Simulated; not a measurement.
Task: Each is relaxed and computed with DFT-HSE06 with PAW potentials. Which alone has a direct gap?
(A) GaP, zinc blende
(B) GaAs, P6_222 (Ga on 3d, As on 3c)
(C) AlAs, P6_222 (Al on 3d, As on 3c)
(D) GaN, NiAs type

Result: B, GaAs, P6_222 (Ga on 3d, As on 3c). GaAs: gap 0.10 eV (direct); GaP: gap 2.27 eV (indirect); AlAs: gap 1.29 eV (indirect); GaN: gap 2.69 eV (indirect). Constructed cells (a structure type filled with these elements, in neither database checked): GaAs, P6_222 (Ga on 3d, As on 3c); AlAs, P6_222 (Al on 3d, As on 3c). Built on a structure type that need not be the filed one of that space group: GaN, NiAs type. Not the usual ambient phase: GaAs, P6_222 (Ga on 3d, As on 3c); AlAs, P6_222 (Al on 3d, As on 3c); GaN, NiAs type. All cells were relaxed under the symmetry of their starts (and spin orders); stability against distortions was not tested throughout. Spin–orbit coupling is left out wherever it is not named.

Potentials: the later of the program's two PAW sets.
